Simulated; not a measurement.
# Data sheet: Ge$_{2}$Sb$_{2}$Te$_{5}$ (DFT)

Ge2Sb2Te5:
```yaml
crystal:
  lattice:
    - [4.24499, 0.00000, 0.00000]
    - [-2.12250, 3.67627, 0.00000]
    - [0.00000, 0.00000, 17.33260]
  atoms:
    - { symbol: Te, position: [0.00000, 0.00000, 0.99685] }
    - { symbol: Sb, position: [0.33333, 0.66667, 0.09758] }
    - { symbol: Te, position: [0.66667, 0.33333, 0.20857] }
    - { symbol: Sb, position: [0.00000, 0.00000, 0.32591] }
    - { symbol: Te, position: [0.33333, 0.66667, 0.42427] }
    - { symbol: Te, position: [0.66667, 0.33333, 0.57475] }
    - { symbol: Ge, position: [0.00000, 0.00000, 0.65740] }
    - { symbol: Te, position: [0.33333, 0.66667, 0.78604] }
    - { symbol: Ge, position: [0.66667, 0.33333, 0.86979] }
```

Space group P3m1 (No. 156); conventional cell a = b = 4.245 Å, c = 17.333 Å, α = β = 90.00°, γ = 120.00°.

Method: the unnamed program at the PBE+D3(BJ) level (PAW). Structure relaxed to zero pressure with the same functional. Other levels are named where they apply.

**Cell and energy**

| Quantity | Result |
|---|---|
| Volume per atom | 30.05 Å³ |
| Density | 6.30 g/cm³ |
| Formation energy from the elements (no fitted shifts) | -0.11 eV/atom |

**Electronic structure**

| Quantity | Value |
|---|---|
| Band gap | 0.21 eV (indirect) |
| Valence-band maximum | off the standard path, at k = (0.000, 0.154, -0.012) in fractions of the reciprocal vectors |
| Conduction-band minimum | on the K–Γ line, 94 % of the way from K (6 equivalent valleys) |
| Smallest direct gap on the standard path | 0.24 eV |
| Electron effective mass | 0.050, 0.12, 6.0 mₑ (principal values) |
| Hole effective mass | 0.066, 0.074, 2.5 mₑ (principal values) |

The start of the workflow was typed in or built on a structure type; neither database checked (COD, Materials Project) lists it. It is not the phase usual at ambient conditions (space group No. 164). The cell was relaxed with PBE+D3(BJ) under the symmetry of its start; its stability against distortions is not shown here. The references are the lowest solids computed at this level, not always the standard phases. Scalar-relativistic: spin–orbit coupling is off unless named, which matters more the heavier the elements.

Potentials: the earlier of the program's two PAW sets.
